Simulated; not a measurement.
La:
```
La
1.0
    3.54012     0.00000     0.00000
   -1.77006     3.06584     0.00000
    0.00000     0.00000    26.00000
La
1
Direct
  0.00000   0.00000   0.50000
```
The run is spin-polarised; directions of the spins, atom by atom: ↑.
The layer is periodic in x and y and isolated along z.

In-plane strain on the r²SCAN+D4-relaxed layer, atoms relaxed; DFT-r²SCAN+D4 with PAW potentials. Strained cells keep their symmetry and size, so buckling under compression is not allowed; words on stability below refer to the unstrained layer.

```tsv
strain x / y (%)	ΔE (meV/atom)	tension xx (N/m)	tension yy (N/m)	work function (eV)
-2 / -2	7.1	-0.54	-0.54	3.45
-1 / 0	0.6	-0.19	-0.07	3.41
0 / 0	0.0	0.00	0.00	3.39
1 / 0	0.6	0.19	0.08	3.38
2 / 2	7.4	0.52	0.52	3.33
```

Space group P6/mmm (flat triangular-type). The layer was typed in or built on a layer type; whether it exists free-standing was not checked. It is flat by the symmetry kept. The r²SCAN+D4 relaxation kept the symmetry of its start; whether a distortion lowers the energy is not shown. Magnetic state: ferromagnetic, the only order run, not a proven ground state. Other orbital occupations within this spin state were not tried. The pairwise dispersion correction was not fitted to metals. Scalar-relativistic: spin–orbit coupling is off unless named, which matters more the heavier the elements.

Potentials: the later of the program's two PAW sets.
